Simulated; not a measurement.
GaPd$_{3}$N:
```
GaPd3N
1.0
    4.08506     0.00000     0.00000
    0.00000     4.08506     0.00000
    0.00000     0.00000     4.08506
Ga Pd N
1 3 1
Direct
  0.00000   0.00000   0.00000
  0.00000   0.50000   0.50000
  0.50000   0.00000   0.50000
  0.50000   0.50000   0.00000
  0.50000   0.50000   0.50000
```

Relaxed with PBEsol. Special points in fractions of this cell's reciprocal vectors: Γ (0.000, 0.000, 0.000); X (0.000, 0.500, 0.000); M (0.500, 0.500, 0.000); R (0.500, 0.500, 0.500).

Task: List the band energies nearest the Fermi level at these points for PBEsol with spin–orbit coupling in a plane-wave PAW code.

Result: In eV from the Fermi level; about four levels below and three above (degenerate sets whole), none deeper than 8.9 eV; points with the same levels are listed once.

| k | below | above |
|---|---|---|
| Γ | -1.14 -1.14 -1.14 -1.14 | 0.70 0.70 1.11 1.11 |
| X | -1.20 -1.20 -1.06 -1.06 | 0.84 0.84 1.17 1.17 |
| M | -0.47 -0.47 -0.28 -0.28 | 2.57 2.57 3.64 3.64 |
| R | -1.31 -1.31 -1.31 -1.31 | 0.10 0.10 1.19 1.19 1.19 1.19 |

Space group Pm-3m (anti-perovskite). The start of the workflow was typed in or built on a structure type; neither database checked (COD, Materials Project) lists it. Its standing as an ambient phase is unchecked. Symmetry was held in the PBEsol relaxation. At this level the phase is dynamically unstable (imaginary phonons). No spin polarisation was allowed.

Potentials: the earlier of the program's two PAW sets. The files were generated under PBE; for other functionals the program regenerates the frozen cores, and for LDA and PBEsol the local potential too.
